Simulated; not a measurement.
Ru:
```
CELL_PARAMETERS angstrom
      2.54002     0.00000     0.00000
     -1.27001     2.19973     0.00000
      0.00000     0.00000    26.00000
ATOMIC_POSITIONS crystal
  Ru 0.00000 0.00000 0.50000
```
The run is spin-polarised; directions of the spins, atom by atom: ↑.
The layer is periodic in x and y and isolated along z.

Relaxed with PBE. Special points in fractions of this cell's reciprocal vectors: Γ (0.000, 0.000, 0.000); M (0.500, 0.000, 0.000); K (0.333, 0.333, 0.000).

Problem. List the band energies nearest the Fermi level at these points for PBE (plane waves, PAW).

Solution. In eV from the Fermi level; about four levels below and three above (degenerate sets whole), none deeper than 8.9 eV; … stands for higher levels left out; points with the same levels are listed once.

| k | below | above |
|---|---|---|
| Γ ↑ | -5.95 -2.60 -2.16 -2.16 | 0.84 0.91 0.91 |
| M ↑ | -5.66 -3.89 -0.54 -0.03 | 2.84 3.90 … |
| K ↑ | -2.54 -2.54 -2.32 -2.32 -0.48 | … |
| Γ ↓ | -5.67 -1.77 -1.77 -1.66 | 1.23 1.58 1.58 |
| M ↓ | -5.35 -3.36 | 0.62 0.65 3.30 |
| K ↓ | -2.00 -2.00 -1.98 -1.98 | 0.73 … |

Space group P6/mmm (flat triangular-type). The layer was typed in or built on a layer type; whether it exists free-standing was not checked. It is flat by the symmetry kept. The cell was relaxed with PBE under the symmetry of its start; its stability against distortions is not shown here. The final state is ferromagnetic, chosen from 2 collinear starts compared on coarse meshes (ties went to the first, and starts can fall back to one state), not a proven ground state. Spin–orbit coupling is left out wherever it is not named.

Potentials: the later of the program's two PAW sets.
